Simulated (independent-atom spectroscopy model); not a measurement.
**X-ray reflectivity of SrTiO₃ / Si**

Simulated: specular X-ray reflectivity by Parratt recursion with Névot-Croce roughness and Henke factors; no beam divergence or background; θ is the grazing angle of incidence, not 2θ. Photon energy 8047.8 eV; layers from the top.

```tsv
layer	density (g/cm³)	thickness (nm)	roughness of its top (nm)
SrTiO₃	4.69	36.7	0.29
Si	2.33	substrate	0.91
```

```
θ (°)  log₁₀ R
 0.08    -0.01
 0.11    -0.02
 0.14    -0.02
 0.17    -0.03
  0.2    -0.04
 0.23    -0.05
 0.26    -0.07
 0.29    -0.14
 0.32    -0.80
 0.35    -0.77
 0.38    -1.53
 0.41    -1.31
 0.44    -1.46
 0.47    -2.14
  0.5    -1.77
 0.53    -1.85
 0.56    -2.44
 0.59    -2.28
 0.62    -2.14
 0.65    -2.49
 0.68    -2.82
 0.71    -2.50
 0.74    -2.55
 0.77    -2.99
  0.8    -2.99
 0.83    -2.77
 0.86    -2.94
 0.89    -3.32
 0.92    -3.17
 0.95    -3.05
 0.98    -3.26
 1.01    -3.54
 1.04    -3.36
 1.07    -3.31
  1.1    -3.54
 1.13    -3.71
 1.16    -3.56
 1.19    -3.55
 1.22    -3.77
 1.25    -3.87
 1.28    -3.75
 1.31    -3.78
 1.34    -3.96
 1.37    -4.03
  1.4    -3.94
 1.43    -3.98
 1.46    -4.14
 1.49    -4.18
 1.52    -4.12
 1.55    -4.17
 1.58    -4.30
 1.61    -4.32
 1.64    -4.29
 1.67    -4.34
  1.7    -4.45
 1.73    -4.47
 1.76    -4.45
 1.79    -4.51
 1.82    -4.59
 1.85    -4.61
```

The reflectivity stays below one half from 0.32° on. Away from its ends the grid shows 13 minima deeper than 0.02 in log₁₀ R, and log₁₀ R is -4.6 at 1.85°.
